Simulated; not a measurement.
AlN (zinc blende, F-43m), the unnamed program at the PBEsol level (PAW): ε∞ = 4.65, cell volume 20.97 Å³. Infrared-active transverse modes:

| ω_TO (cm⁻¹) | oscillator strength S_xx (e²/amu) |
|---|---|
| 649.5 | 0.7032 |

Task: Compute the static dielectric constant.

Result: Each mode adds (4.921e7/V) S/ω²: 3.91. So ε0 = 8.56.

Task: What LO frequency does the Lyddane–Sachs–Teller relation give?

Result: ω_LO = ω_TO √(ε0/ε∞) = 882 cm⁻¹.

The cell was relaxed with PBEsol under the symmetry of its start; phonons on a q-mesh show no instability.

Potentials: the earlier of the program's two PAW sets. The files were generated under PBE; for other functionals the program regenerates the frozen cores, and for LDA and PBEsol the local potential too.
